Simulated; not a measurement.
Data:

AlNi3:
```cif
data_AlNi3
_chemical_formula_sum 'Al1 Ni3'
_space_group_name_H-M_alt 'P 1'
_space_group_IT_number 1
_cell_length_a 3.56682
_cell_length_b 3.56682
_cell_length_c 3.56682
_cell_angle_alpha 90.000
_cell_angle_beta 90.000
_cell_angle_gamma 90.000
loop_
_space_group_symop_operation_xyz
  'x, y, z'
loop_
_atom_site_label
_atom_site_type_symbol
_atom_site_fract_x
_atom_site_fract_y
_atom_site_fract_z
_atom_site_occupancy
Al1 Al 0.00000 0.00000 0.00000 1
Ni1 Ni 0.00000 0.50000 0.50000 1
Ni2 Ni 0.50000 0.00000 0.50000 1
Ni3 Ni 0.50000 0.50000 0.00000 1
```
The run is spin-polarised; the three Ni moments are small and parallel (0.27 μB each), with -0.05 μB on Al.

This is the PBE-relaxed structure.

**Question.** All from the unnamed program at the PBE level (PAW), unless another level is named. Predict the formation energy from the elements (no fitted shifts).

**Answer.** -0.43 eV/atom.

**Question.** What about the density of states at the Fermi level?

**Answer.** 0.83 states/eV per atom (mean over ±0.08 eV).

Space group Pm-3m (Cu3Au type). The PBE relaxation kept the symmetry of its start. The final state is ferromagnetic, the only order run, not a proven ground state. The references are the lowest solids computed at this level, not always the standard phases.

Potentials: the earlier of the program's two PAW sets.
